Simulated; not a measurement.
Is this ZrB stable against decomposition?

Theory: DFT PBE, scalar-relativistic, plane waves, PAW. Settings: cutoff 420 eV, Γ-centred meshes spaced at most about 0.3 Å⁻¹, and about 0.25 Å⁻¹ or finer for metals (2π included), Gaussian smearing. No spin polarisation.

Energies over the elements count from the elements' standard structures at the same level, with no fitted energy shifts.

These are static total energies at zero pressure.

The competitors are the elements and 3 reference phases of this chemical system (from databases or known types: ZrB, ZrB12, ZrB2), relaxed at the same level; other known phases may be missing.

The candidate was reached from: WN type (P-6m2).

```cif
data_structure
_symmetry_space_group_name_H-M 'P-6m2'
_symmetry_Int_Tables_number 187
_cell_length_a 3.2888
_cell_length_b 3.2888
_cell_length_c 3.2658
_cell_angle_alpha 90.000
_cell_angle_beta 90.000
_cell_angle_gamma 120.000
_cell_volume 30.59
loop_
_atom_site_label
_atom_site_type_symbol
_atom_site_symmetry_multiplicity
_atom_site_Wyckoff_symbol
_atom_site_fract_x
_atom_site_fract_y
_atom_site_fract_z
_atom_site_occupancy
Zr1 Zr 1 a 0.00000 0.00000 0.00000 1
B1 B 1 d 0.33333 0.66667 0.50000 1
```

The lowest competing mixture at this composition:

```tsv
phase	space group	source	share of atoms	ΔE_f (eV/atom)
Zr	-	element	0.2500	-0.0009
ZrB2	P6/mmm (No. 191)	Materials Project	0.7500	-1.019
```

The lowest database cell of Zr (-0.0009) lies slightly below the reference, hence the non-zero entry.

Problem. What are the hull's energy here, the candidate's formation energy and its margin?

Solution. The hull lies at -0.764 eV/atom, the weighted sum of the last column. The candidate has 0.229 eV/atom, which is 0.99 eV/atom above it. The candidate matches no cell in the subsets of the Crystallography Open Database and the Materials Project at hand. A phase this far over the hull is unlikely to be made. 
